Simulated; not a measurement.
## GeBi₃ under strains and displacements

Computed with DFT PBE, scalar-relativistic, plane waves, PAW.

Plane waves to 420 eV, a k mesh through Γ of 10×10×10 on the computed 4-atom cell and Gaussian smearing (0.10 eV); no spin polarisation.

Reference cell:

```xyz
4
Lattice="0.0000 3.8668 3.8668 3.8668 0.0000 3.8668 3.8668 3.8668 0.0000" Properties=species:S:1:pos:R:3 pbc="T T T"
Ge    0.0000    0.0000    0.0000
Bi    1.9334    1.9334    1.9334
Bi    5.8002    5.8002    5.8002
Bi    3.8668    3.8668    3.8668
```

Each variant moves atoms of this cell by the vectors given, if any (Å), and then applies a symmetric strain (tensor components, Cartesian axes). The reference cell isn't relaxed at this level. Energies are per atom at zero smearing, counted from the lowest variant. Pressure is positive in compression.

1. strain (xx yy zz yz xz xy, %) 0.62 0.62 0.62 0.00 0.00 0.00
2. strain (xx yy zz yz xz xy, %) -3.67 -3.67 -3.67 0.00 0.00 0.00
3. strain (xx yy zz yz xz xy, %) -3.12 -3.12 -3.12 0.00 0.00 0.00

```csv
variant,ΔE (meV/atom),P (GPa),largest force (eV/Å),gap on mesh (eV),space group
1,0.0,-0.84,0.00,0,Fm-3m
2,66.3,7.65,0.00,0,Fm-3m
3,?,?,?,?,?
```

**Question.** Give the withheld rows.

**Answer.**
| variant | ΔE (meV/atom) | P (GPa) | largest force (eV/Å) | gap on mesh (eV) | space group |
| --- | --- | --- | --- | --- | --- |
| 3 | 47.1 | 6.27 | 0.00 | 0 | Fm-3m |

Spin-orbit coupling is left out, which matters for the bands of heavy elements.

Cost: 3 timed runs behind this (PBE single point; inputs of 4 atoms) took 15 to 23 s of wall time each, on one thread (processor not recorded). Launch command: `dft run input.yaml --threads 1 --pin off --max-ram 1331MiB --backend cpu --events-out ev --progress --plain --runs-dir out`. The program was a development build.
